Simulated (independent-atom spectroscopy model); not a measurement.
Simulated: angle-resolved photoelectron peak ratio of a uniform film on a substrate, with effective attenuation lengths from TPP-2M inelastic mean free paths (nominal band gaps) corrected for elastic scattering by the single-scattering albedo, Dirac-Hartree-Slater cross sections, magic-angle geometry in the dipole approximation. Angles are from the surface normal. Film La (5.86 g/cm³) on Si (2.33 g/cm³), photon energy 1486.7 eV, peaks La 3d5/2 (film) and Si 2s (substrate).

Attenuation lengths: 1.20 nm for the film peak in the film, 2.14 nm for the substrate peak in the film and 2.75 nm in the substrate.

Question: The model is R = R∞·[1 − exp(−d/(L_f cos θ))]/exp(−d/(L_s cos θ)), with L_f and L_s the lengths of the film and substrate peaks in the film, and R∞ = 6.359 the ratio of the two bulk signals. How thick is the film?

```
emission angle (°)  film/substrate ratio
                 0                  12.3
                10                  12.5
                20                  13.3
                30                  14.9
                40                  17.7
                45                  20.0
                50                  23.2
                55                  28.0
```

Answer: d = 1.9 nm. At normal emission 1 − exp(−d/L_f) = 0.796 and exp(−d/L_s) = 0.411, which gives R ≈ 12.3.
